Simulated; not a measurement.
CuF:
Space group F-43m (No. 216); a = 4.8765 Å, b = 4.8765 Å, c = 4.8765 Å, α = 90.00°, β = 90.00°, γ = 90.00°

| atom | site | symmetry | x | y | z |
|---|---|---|---|---|---|
| Cu | 4a | -43m | 0.0000 | 0.0000 | 0.0000 |
| F | 4c | -43m | 0.2500 | 0.2500 | 0.2500 |
(The calculation used a cell of 2 atoms; values per cell refer to that cell.)

Relaxed with PBE.

Problem. Which orbitals make up the states near the Fermi level in PBE in a plane-wave PAW code?

Solution. Within 0.5 eV of the Fermi level: Cu 3d 89 %, F 2p 7 %. Projections are on Löwdin-orthogonalised atomic valence shells; empty p or d shells of many metals are not among them.

Problem. Tabulate the density of states.

Solution. States/eV per cell of 2 atoms, in 0.25 eV bins, energy from the Fermi level.

| E (eV) | total | Cu 3d | F 2p | Cu 4s |
|---|---|---|---|---|
| -7.10 | 0.00 | 0.00 | 0.00 | 0.00 |
| -6.85 | 3.00 | 0.11 | 2.52 | 0.34 |
| -6.60 | 4.42 | 0.19 | 3.72 | 0.47 |
| -6.35 | 1.94 | 0.13 | 1.72 | 0.08 |
| -6.10 | 4.90 | 0.35 | 4.45 | 0.05 |
| -5.85 | 9.75 | 0.85 | 8.82 | 0.00 |
| -5.60 | 0.00 | 0.00 | 0.00 | 0.00 |
| -5.35 | 0.00 | 0.00 | 0.00 | 0.00 |
| -5.10 | 0.00 | 0.00 | 0.00 | 0.00 |
| -4.85 | 0.00 | 0.00 | 0.00 | 0.00 |
| -4.60 | 0.00 | 0.00 | 0.00 | 0.00 |
| -4.35 | 0.00 | 0.00 | 0.00 | 0.00 |
| -4.10 | 0.00 | 0.00 | 0.00 | 0.00 |
| -3.85 | 0.00 | 0.00 | 0.00 | 0.00 |
| -3.60 | 0.00 | 0.00 | 0.00 | 0.00 |
| -3.35 | 0.00 | 0.00 | 0.00 | 0.00 |
| -3.10 | 0.00 | 0.00 | 0.00 | 0.00 |
| -2.85 | 0.00 | 0.00 | 0.00 | 0.00 |
| -2.60 | 0.00 | 0.00 | 0.00 | 0.00 |
| -2.35 | 0.00 | 0.00 | 0.00 | 0.00 |
| -2.10 | 0.00 | 0.00 | 0.00 | 0.00 |
| -1.85 | 0.00 | 0.00 | 0.00 | 0.00 |
| -1.60 | 0.00 | 0.00 | 0.00 | 0.00 |
| -1.35 | 0.02 | 0.00 | 0.00 | 0.02 |
| -1.10 | 4.22 | 4.06 | 0.03 | 0.06 |
| -0.85 | 11.99 | 11.70 | 0.15 | 0.08 |
| -0.60 | 8.09 | 7.68 | 0.19 | 0.13 |
| -0.35 | 10.62 | 9.76 | 0.62 | 0.11 |
| -0.10 | 5.28 | 4.65 | 0.56 | 0.04 |
| 0.15 | 0.25 | 0.12 | 0.04 | 0.09 |
| 0.40 | 0.19 | 0.04 | 0.03 | 0.11 |
| 0.65 | 0.19 | 0.02 | 0.03 | 0.13 |
| 0.90 | 0.20 | 0.01 | 0.03 | 0.15 |
| 1.15 | 0.22 | 0.01 | 0.03 | 0.16 |
| 1.40 | 0.24 | 0.01 | 0.03 | 0.18 |
| 1.65 | 0.26 | 0.01 | 0.03 | 0.20 |
| 1.90 | 0.29 | 0.01 | 0.03 | 0.22 |
| 2.15 | 0.31 | 0.01 | 0.04 | 0.23 |
| 2.40 | 0.34 | 0.01 | 0.04 | 0.25 |
| 2.65 | 0.36 | 0.01 | 0.04 | 0.27 |
| 2.90 | 0.39 | 0.01 | 0.04 | 0.29 |
| 3.15 | 0.43 | 0.01 | 0.04 | 0.31 |
| 3.40 | 0.48 | 0.01 | 0.05 | 0.34 |
| 3.65 | 0.53 | 0.01 | 0.05 | 0.37 |
| 3.90 | 0.52 | 0.01 | 0.05 | 0.35 |
| 4.15 | 0.53 | 0.01 | 0.05 | 0.34 |
| 4.40 | 0.53 | 0.01 | 0.04 | 0.31 |
| 4.65 | 0.52 | 0.01 | 0.04 | 0.27 |

The workflow started from an entry of the Crystallography Open Database (COD). Whether it is the stable phase at ambient conditions was not checked. Symmetry was held in the PBE relaxation; its stability against distortions is not shown here. The run is not spin-polarised. The volume moved by 51 % from the start of the relaxation. No Hubbard U is applied. Without spin polarisation and U, an open-shell compound can come out a false metal.

Potentials: the later of the program's two PAW sets.
